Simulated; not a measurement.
NaCl:
```
NaCl
1.0
    0.00000     2.80075     2.80075
    2.80075     0.00000     2.80075
    2.80075     2.80075     0.00000
Cl Na
1 1
Direct
  0.00000   0.00000   0.00000
  0.50000   0.50000   0.50000
```

Tensor components refer to the Cartesian frame of this cell.

Problem. Give the high-frequency dielectric tensor and the Born effective charge tensors of the independent atoms from DFPT, DFT-PBEsol with PAW potentials.

Solution. 
ε∞:
```
2.57  0.00  0.00
0.00  2.57  0.00
0.00  0.00  2.57
```
Z* of atom 1 (Cl), rows: field, columns: displacement, in e:
```
-1.09   0.00   0.00
 0.00  -1.09   0.00
 0.00   0.00  -1.09
```
Z* of atom 2 (Na), rows: field, columns: displacement, in e:
```
1.09  0.00  0.00
0.00  1.09  0.00
0.00  0.00  1.09
```

Space group Fm-3m (rock salt). The cell was relaxed with PBEsol under the symmetry of its start; phonons on a q-mesh show no instability.

Potentials: the later of the program's two PAW sets.
